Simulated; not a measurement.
WO3 (ReO3 type, space group No. 221) at seven volumes, PBE (plane waves, PAW), scaled uniformly. One row is withheld.

```tsv
V (Å³/atom)	P (GPa)
12.742	27.15
13.163	?
13.583	7.61
14.003	0.01
14.423	-6.43
14.843	-11.88
15.263	-16.49
```

Fit the shown pressures and predict the withheld one.

P = (3/2)B₀(x^(7/2) − x^(5/2))[1 + (3/4)(B′ − 4)(x − 1)] with x = (V₀/V)^(2/3). Least squares on the six rows gives V₀ = 14.004 Å³/atom, B₀ = 232 GPa, B′ = 4.50. At V = 13.163, x = 1.0422 and P = 16.52 GPa. The run itself gave 16.57 GPa.

Space group Pm-3m (ReO3 type). The workflow started from a Materials Project entry (that database holds measured and hypothetical structures alike); the Crystallography Open Database copy checked does not list it. COD files the formula under space group No. 2, 14, 62, 129, 130, 191, so this cell is another polymorph or a model. Its standing as an ambient phase is unchecked. The cell was relaxed with PBE under the symmetry of its start. At this level the phase is dynamically unstable (imaginary phonons). No spin polarisation was allowed. No Hubbard U is applied. Scalar-relativistic: spin–orbit coupling is off unless named, which matters more the heavier the elements.

Potentials: the later of the program's two PAW sets.
